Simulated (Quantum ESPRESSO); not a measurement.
# Quadrupole interaction in BiTeBr

```
CELL_PARAMETERS angstrom
      4.30963     0.00000     0.00000
     -2.15481     3.73225     0.00000
      0.00000     0.00000     6.80777
ATOMIC_POSITIONS crystal
  Bi 0.00000 0.00000 0.00615
  Te 0.33333 0.66667 0.26093
  Br 0.66667 0.33333 0.73292
```
Geometry: a computed entry of the Materials Project; it was not checked against measured cells. It is BiTeBr in P3m1; whether this form has been observed was not checked. Stability against distortions was not tested. Forces on the atoms reach 0.11 eV/Å at this level. The layers lie 3.2 Å apart; this gap hangs on dispersion, and neither it nor the stacking was checked against the measured crystal.

Computed: field gradients by the PAW reconstruction of the field gradient on a scalar-relativistic PBE ground state (a modified build of Quantum ESPRESSO, JTH datasets), 20 Ha, k-mesh 6×6×4 through Γ.

```json
[
 {"site": "Bi (atom 1)", "site symmetry": "3m", "Vzz (a.u.)": "0.249", "η_Q": "0.00", "∣C_Q∣ (MHz)": "30.2 (²⁰⁹Bi)"},
 {"site": "Te (atom 2)", "site symmetry": "3m", "Vzz (a.u.)": "-0.547", "η_Q": "0.00", "∣C_Q∣ (MHz)": "–"},
 {"site": "Br (atom 3)", "site symmetry": "3m", "Vzz (a.u.)": "0.414", "η_Q": "0.00", "∣C_Q∣ (MHz)": "30.5 (⁷⁹Br)"}
]
```

Quadrupole moments taken as inputs (sizes, barn, from the tables of PySCF and pymatgen): ²⁰⁹Bi 0.516, ⁷⁹Br 0.313.

Convention: |Vzz| is the largest principal value, η_Q = (Vxx − Vyy)/Vzz, |C_Q| = |eQVzz/h|. Cores are frozen. Against all-electron runs on small test molecules, this scheme's |Vzz| missed by −5 % on Br. Bi, Te had no test against all-electron runs. Spin–orbit coupling is left out, a limit on Bi, Te.
